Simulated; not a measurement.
A scan (energy against volume; even scaling of the relaxed cell, symmetry kept) gave these values. All values below come from r2SCAN (plane waves to 500 eV, PAW, scalar-relativistic).

Bulk modulus B₀ (third-order Birch-Murnaghan fit): 15.9 GPa
Pressure derivative B₀′ (fit): 4.9
Equilibrium volume of the fit: 36.09 Å³/atom

Problem. Of these crystals, all scanned alike, which one is it?
A) AgCl (rock salt)
B) Cs₂LiYCl₆ (space group Fm-3m)
C) KBr (rock salt)
D) hypothetical MoTe₂ (fluorite type, space group Fm-3m)

Solution. C, KBr (rock salt). The others have, for the bulk modulus: AgCl 50.5 GPa, MoTe2 91.6 GPa, Cs2LiYCl6 23.1 GPa

All were relaxed with their symmetry unable to fall. Cs2LiYCl6 is run without spin polarisation. MoTe2 is run without spin polarisation. MoTe2 was placed on the fluorite prototype; in this space group it isn't among the measured cells at hand, so it is a hypothetical phase, unless it forms under other conditions. Spin-orbit coupling is left out. The relaxation of AgCl began in P2_1/m and ended in this group.

(A scan under strain: stresses follow from slopes of the energy per volume, elastic moduli from its curvatures.)
